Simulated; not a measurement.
# Data sheet: MgIn₂O₄ (DFT)

MgIn2O4:
```cif
data_In16Mg8O32
_chemical_formula_sum 'In16 Mg8 O32'
_space_group_name_H-M_alt 'Fd-3m :1'
_space_group_IT_number 227
_space_group_name_Hall 'F 4d 2 3 -1d'
_cell_length_a 8.95085
_cell_length_b 8.95085
_cell_length_c 8.95085
_cell_angle_alpha 90.000
_cell_angle_beta 90.000
_cell_angle_gamma 90.000
loop_
_atom_site_label
_atom_site_type_symbol
_atom_site_symmetry_multiplicity
_atom_site_Wyckoff_symbol
_atom_site_fract_x
_atom_site_fract_y
_atom_site_fract_z
_atom_site_occupancy
In1 In 16 c 0.12500 0.12500 0.12500 1
Mg1 Mg 8 b 0.50000 0.50000 0.50000 1
O1 O 32 e 0.36892 0.36892 0.36892 1
```
(The calculation used a cell of 14 atoms; values per cell refer to that cell.)

Space group Fd-3m (No. 227), spinel; conventional cell a = 8.951 Å, b = 8.951 Å, c = 8.951 Å, α = 90.00°, β = 90.00°, γ = 90.00°.

Method: the unnamed program at the PBEsol level (PAW). Structure relaxed to zero pressure with the same functional. Other levels are named where they apply.

**Cell and energy**

```json
{
 "volume_per_atom": "12.81 Å³",
 "density": "5.89 g/cm³",
 "Formation energy from the elements (no fitted shifts)": "-1.89 eV/atom"
}
```

**Electronic structure**

```json
{
 "band_gap": "1.92 eV (direct)",
 "valence_band_maximum": "at Γ",
 "conduction_band_minimum": "at Γ",
 "electron_effective_mass": "0.25 mₑ (isotropic)",
 "Electron effective mass with spin–orbit coupling": "0.25 mₑ (isotropic)",
 "Hole effective mass, band 1 of 3 at the edge": "8.3 along [100], 2.7 along [110], 2.2 along [111] (mₑ)",
 "Hole effective mass, band 2 of 3 at the edge": "0.95 along [100], 1.2 along [110], 1.1 along [111] (mₑ)",
 "Hole effective mass, band 3 of 3 at the edge": "0.95 along [100], 0.96 along [110], 1.1 along [111] (mₑ)",
 "Hole effective mass with spin–orbit coupling, band 1 of 3 at the edge": "2.1 along [110], 1.9 along [111] (mₑ)",
 "Hole effective mass with spin–orbit coupling, band 2 of 3 at the edge": "0.96 along [100], 1.1 along [110], 1.1 along [111] (mₑ)",
 "Hole effective mass with spin–orbit coupling, band 3 of 3 at the edge": "1.2 along [100], 1.3 along [110], 1.3 along [111] (mₑ)",
 "HSE06 gap on the PBEsol cell": "3.53 eV",
 "Gap with spin–orbit coupling": "1.92 eV"
}
```

**Mechanics**

```json
{
  "Bulk modulus (Birch–Murnaghan fit)": "141 GPa",
  "Pressure derivative B′": "4.5",
  "Elastic constants (relaxed ions, GPa)": "C11 = 200, C12 = 111, C44 = 72.2",
  "mechanical_stability": "stable (all eigenvalues of C positive)",
  "hill_bulk_and_shear_moduli": "141 and 59.3 GPa",
  "Young's modulus": "156 GPa",
  "Poisson's ratio": "0.32",
  "debye_temperature_from_the_elastic_constants": "452 K"
}
```

**Dielectric response**

```json
{
 "Electronic dielectric constant ε∞ (DFPT)": "4.06",
 "Static dielectric constant ε0 (ions relaxed, cell fixed)": "9.58",
 "Born charges (a third of the trace)": "In +2.97, Mg +2.21, O -2.04 e"
}
```

**Phonons**

```json
{
  "Highest zone-centre frequency (without LO–TO term)": "578 cm⁻¹",
  "zone_centre_stability": "no imaginary mode at Γ"
}
```

The cell is a constructed one: a structure type filled with these elements; the Crystallography Open Database copy checked does not list it. Its standing as an ambient phase is unchecked. The PBEsol relaxation kept the symmetry of its start. The references are the lowest solids computed at this level, not always the standard phases (solids in place of the gases). Scalar-relativistic: spin–orbit coupling is off unless named, which matters more the heavier the elements.

Potentials: the earlier of the program's two PAW sets. The files were generated under PBE; for other functionals the program regenerates the frozen cores, and for LDA and PBEsol the local potential too.
